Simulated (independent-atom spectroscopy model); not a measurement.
Simulated survey. Each area is atoms × Dirac-Hartree-Slater cross section × dipole angular factor (unpolarised light) × TPP-2M mean free path, with flat transmission and tabulated elemental binding energies, so there are no chemical shifts. The TPP-2M gap parameter is set to 0, which shortens the paths if the solid is an insulator. At this photon energy non-dipole terms are ignored and TPP-2M is extrapolated. Listed are full shells bound by more than 14 eV, with kinetic energy above 150 eV and area above 1 % of the strongest (a doublet is listed only if both partners pass the cuts on binding and kinetic energy, and then whole if its stronger partner passes 1 %); Auger lines and the 2s levels of N, O and F are left out, and shallow levels are bands in real solids. Conditions: photon energy 9251.7 eV, 60° between source and analyser; density 12.381 g/cm³.

Question: Every element of the compound shows at least one peak. Which elements are present, and in what ratio?

```tsv
binding energy (eV)	relative intensity
24.1	2.0
30.8	1.3
49.3	1.7
64.5	5.5
83.1	3.4
99.9	1.9
104.0	1.6
127.0	3.5
160.0	11.5
308.2	15.6
343.5	9.2
358.8	19.2
378.2	14.9
432.4	9.9
576.6	30.1
680.2	17.5
802.2	15.3
1351.0	30.3
1392.0	22.8
1741.0	62.5
1923.0	35.9
2128.0	33.5
2295.0	77.3
2385.0	59.0
2847.0	100.0
3279.0	53.6
3562.0	39.9
8071.0	90.0
8918.0	22.2
```

In this model the signal per atom, relative to the largest, is 0.900 for the peak at 8071.0, 1.00 for the peak at 2847.0.

Answer: HoHg. Assignments: 24.1 Ho 5p3/2, 30.8 Ho 5p1/2, 49.3 Ho 5s, 64.5 Hg 5p3/2, 83.1 Hg 5p1/2, 99.9 Hg 4f7/2, 104.0 Hg 4f5/2, 127.0 Hg 5s, 160.0 Ho 4d, 308.2 Ho 4p3/2, 343.5 Ho 4p1/2, 358.8 Hg 4d5/2, 378.2 Hg 4d3/2, 432.4 Ho 4s, 576.6 Hg 4p3/2, 680.2 Hg 4p1/2, 802.2 Hg 4s, 1351.0 Ho 3d5/2, 1392.0 Ho 3d3/2, 1741.0 Ho 3p3/2, 1923.0 Ho 3p1/2, 2128.0 Ho 3s, 2295.0 Hg 3d5/2, 2385.0 Hg 3d3/2, 2847.0 Hg 3p3/2, 3279.0 Hg 3p1/2, 3562.0 Hg 3s, 8071.0 Ho 2p3/2, 8918.0 Ho 2p1/2. Intensity over signal per atom gives Ho 90.0/0.900 ≈ 100, Hg 100.0/1.00 ≈ 100, in the ratio 1 : 1.
